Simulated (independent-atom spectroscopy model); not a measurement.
## X-ray reflectivity of LiF / Al₂O₃

Simulated: specular X-ray reflectivity by Parratt recursion with Névot-Croce roughness and Henke factors; no beam divergence or background; θ is the grazing angle of incidence, not 2θ. Photon energy 8047.8 eV; layers from the top.

```csv
layer,density (g/cm³),thickness (nm),roughness of its top (nm)
LiF,2.35,12.2,0.28
Al₂O₃,3.95,substrate,0.3
```

| θ (°) | log₁₀ R |
| --- | --- |
| 0.1 | 0.00 |
| 0.15 | 0.00 |
| 0.2 | -0.01 |
| 0.25 | -0.02 |
| 0.3 | -1.10 |
| 0.35 | -1.39 |
| 0.4 | -1.52 |
| 0.45 | -1.82 |
| 0.5 | -2.31 |
| 0.55 | -3.21 |
| 0.6 | -4.03 |
| 0.65 | -3.04 |
| 0.7 | -2.82 |
| 0.75 | -2.84 |
| 0.8 | -3.04 |
| 0.85 | -3.44 |
| 0.9 | -4.29 |
| 0.95 | -4.71 |
| 1 | -3.87 |
| 1.05 | -3.62 |
| 1.1 | -3.59 |
| 1.15 | -3.74 |
| 1.2 | -4.09 |
| 1.25 | -4.83 |
| 1.3 | -5.46 |
| 1.35 | -4.53 |
| 1.4 | -4.22 |
| 1.45 | -4.16 |
| 1.5 | -4.27 |
| 1.55 | -4.56 |
| 1.6 | -5.19 |
| 1.65 | -6.15 |
| 1.7 | -5.11 |
| 1.75 | -4.74 |
| 1.8 | -4.63 |
| 1.85 | -4.70 |
| 1.9 | -4.95 |
| 1.95 | -5.48 |
| 2 | -6.60 |
| 2.05 | -5.67 |
| 2.1 | -5.21 |
| 2.15 | -5.06 |
| 2.2 | -5.10 |
| 2.25 | -5.30 |
| 2.3 | -5.74 |
| 2.35 | -6.74 |
| 2.4 | -6.23 |
| 2.45 | -5.67 |
| 2.5 | -5.47 |
| 2.55 | -5.47 |
| 2.6 | -5.63 |
| 2.65 | -6.00 |
| 2.7 | -6.81 |
| 2.75 | -6.80 |
| 2.8 | -6.13 |
| 2.85 | -5.88 |
| 2.9 | -5.83 |
| 2.95 | -5.95 |
| 3 | -6.26 |
| 3.05 | -6.93 |

The reflectivity stays below one half from 0.3° on. Away from its ends the grid shows 7 minima deeper than 0.02 in log₁₀ R, and log₁₀ R is -6.9 at 3.05°.
